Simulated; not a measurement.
# zincblende-structured AcSe

Level of theory: DFT, PBEsol, scalar-relativistic, no spin polarisation; plane waves to 600 eV with PAW datasets, Γ-centred 8×8×8 mesh, 0.05 eV Gaussian smearing. The datasets are the program's generated set soft_2.

```
Ac Se
1.0
     0.00000    3.46346    3.46346
     3.46346    0.00000    3.46346
     3.46346    3.46346    0.00000
Ac Se
1 1
Direct
  0.00000 0.00000 0.00000
  0.25000 0.25000 0.25000
```

The start was a prototype's sites filled with these elements, not a measured cell.

**Question.** Which orbitals carry the states at the Fermi level, and how many states are there?

**Answer.** Within 0.1 eV of it: Ac 6d 68 %, Ac 7s 14 %, Ac 5f 10 % (shares among the projected shells). The density of states at the Fermi level is about 2 states/eV per cell, averaged over 0.3 eV.

Density of states (tetrahedra, averaged over 0.3 eV; states/eV per cell of 2 atoms; energy in eV from the Fermi level; projections on Löwdin-orthogonalised atomic orbitals, summed over sites):

| E | total | Ac 6d | Ac 5f | Se 4p | Ac 7s | Se 4s |
| --- | --- | --- | --- | --- | --- | --- |
| -5.20 | 0.0 | 0.0 | 0.0 | 0.0 | 0.0 | 0.0 |
| -4.90 | 0.9 | 0.2 | 0.0 | 0.5 | 0.1 | 0.0 |
| -4.60 | 3.8 | 0.7 | 0.1 | 2.4 | 0.5 | 0.0 |
| -4.30 | 2.6 | 0.4 | 0.1 | 1.8 | 0.2 | 0.0 |
| -4.00 | 6.3 | 1.5 | 0.2 | 4.4 | 0.0 | 0.0 |
| -3.70 | 4.4 | 0.8 | 0.2 | 3.3 | 0.0 | 0.0 |
| -3.40 | 2.1 | 0.2 | 0.1 | 1.7 | 0.0 | 0.0 |
| -3.10 | 0.0 | 0.0 | 0.0 | 0.0 | 0.0 | 0.0 |
| -2.80 | 0.0 | 0.0 | 0.0 | 0.0 | 0.0 | 0.0 |
| -2.50 | 0.0 | 0.0 | 0.0 | 0.0 | 0.0 | 0.0 |
| -2.20 | 0.0 | 0.0 | 0.0 | 0.0 | 0.0 | 0.0 |
| -1.90 | 0.0 | 0.0 | 0.0 | 0.0 | 0.0 | 0.0 |
| -1.60 | 0.0 | 0.0 | 0.0 | 0.0 | 0.0 | 0.0 |
| -1.30 | 0.0 | 0.0 | 0.0 | 0.0 | 0.0 | 0.0 |
| -1.00 | 0.0 | 0.0 | 0.0 | 0.0 | 0.0 | 0.0 |
| -0.70 | 0.1 | 0.0 | 0.0 | 0.0 | 0.1 | 0.0 |
| -0.40 | 1.5 | 1.1 | 0.1 | 0.0 | 0.1 | 0.0 |
| -0.10 | 2.1 | 1.5 | 0.2 | 0.1 | 0.2 | 0.0 |
| 0.20 | 1.7 | 1.0 | 0.2 | 0.1 | 0.3 | 0.0 |
| 0.50 | 1.3 | 0.6 | 0.2 | 0.1 | 0.2 | 0.0 |
| 0.80 | 4.0 | 2.9 | 0.4 | 0.3 | 0.2 | 0.0 |
| 1.10 | 2.5 | 1.7 | 0.4 | 0.2 | 0.1 | 0.0 |
| 1.40 | 2.2 | 1.6 | 0.3 | 0.1 | 0.0 | 0.0 |
| 1.70 | 2.5 | 1.8 | 0.4 | 0.1 | 0.0 | 0.0 |
| 2.00 | 2.1 | 1.3 | 0.4 | 0.1 | 0.1 | 0.0 |
| 2.30 | 1.7 | 0.8 | 0.5 | 0.0 | 0.2 | 0.0 |
| 2.60 | 2.1 | 0.7 | 0.8 | 0.1 | 0.3 | 0.1 |
| 2.90 | 4.2 | 1.7 | 1.7 | 0.1 | 0.3 | 0.1 |
| 3.20 | 4.3 | 1.6 | 2.0 | 0.1 | 0.2 | 0.1 |
| 3.50 | 6.2 | 1.8 | 3.4 | 0.2 | 0.4 | 0.1 |
| 3.80 | 6.3 | 1.3 | 4.0 | 0.2 | 0.5 | 0.0 |
| 4.10 | 10.7 | 1.5 | 8.1 | 0.1 | 0.5 | 0.1 |

With 37 valence electrons in the calculation's cell and no magnetic order, the bands, two electrons each, can't all be full or empty: band theory demands a metal. A formal count (Ac³⁺, Se²⁻) leaves 1 electron a formula unit beyond the anions' closed shells. It goes into the bands above the anion p states, which fits the metal found.

These numbers lack spin–orbit coupling. Spin polarisation wasn't tried.

The PBEsol single point behind this (2 atoms in its input) took 13 s of wall time on 4 threads (processor not recorded). The program was a development build.
